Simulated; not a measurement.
**Data sheet: CoPtO2 (DFT)**

CoPtO2:
Space group R-3m, hexagonal axes (No. 166); a = b = 2.821 Å, c = 17.803 Å, α = β = 90.00°, γ = 120.00°

```csv
atom,site,symmetry,x,y,z
Pt,3a,-3m,0.0000,0.0000,0.0000
Co,3b,-3m,0.0000,0.0000,0.5000
O,6c,3m,0.0000,0.0000,0.1123
```
(The calculation used a cell of 4 atoms; values per cell refer to that cell.)

Space group R-3m (No. 166); conventional cell a = b = 2.8213 Å, c = 17.8027 Å, α = β = 90.00°, γ = 120.00°.

Method: the unnamed program at the r²SCAN level (PAW). Geometry: relaxed at this level of theory. Other levels are named where they apply.

Cell and energy:

* **Volume per atom**: 10.23 Å³
* **Density**: 11.61 g/cm³
* **Formation energy from the elements (no fitted shifts)**: -1.06 eV/atom

Electronic structure:

Electronic character: metallic (no gap)
Density of states at the Fermi level: 0.09 states/eV per atom (mean over ±0.08 eV)

Symmetry was held in the r²SCAN relaxation. The workflow began spin-polarised and lost its moments. No Hubbard U is applied. The compound may be a true metal, but semilocal functionals without U, or a wrong spin order, can also close a gap. The references are the lowest solids computed at this level, not always the standard phases (solids in place of the gases). Scalar-relativistic: spin–orbit coupling is off unless named, which matters more the heavier the elements.

Potentials: the later of the program's two PAW sets.
